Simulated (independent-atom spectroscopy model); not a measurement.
Calculated: angle-resolved photoelectron peak ratio of a uniform film on a substrate, with effective attenuation lengths from TPP-2M inelastic mean free paths (nominal band gaps) corrected for elastic scattering by the single-scattering albedo, Dirac-Hartree-Slater cross sections, magic-angle geometry in the dipole approximation. Angles are from the surface normal. Film Sc (2.99 g/cm³) on Si (2.33 g/cm³), photon energy 1486.7 eV, peaks Sc 2p3/2 (film) and Si 2s (substrate).

Attenuation lengths: 2.37 nm for the film peak in the film, 2.83 nm for the substrate peak in the film and 2.75 nm in the substrate.

Q: The model is R = R∞·[1 − exp(−d/(L_f cos θ))]/exp(−d/(L_s cos θ)), with L_f and L_s the lengths of the film and substrate peaks in the film, and R∞ = 2.984 the ratio of the two bulk signals. How thick is the film?

| emission angle (°) | film/substrate ratio |
| --- | --- |
| 0 | 1.63 |
| 10 | 1.66 |
| 20 | 1.76 |
| 30 | 1.94 |
| 40 | 2.25 |
| 45 | 2.49 |
| 50 | 2.81 |
| 55 | 3.26 |

A: d = 1.1 nm. At normal emission 1 − exp(−d/L_f) = 0.371 and exp(−d/L_s) = 0.678, which gives R ≈ 1.63.
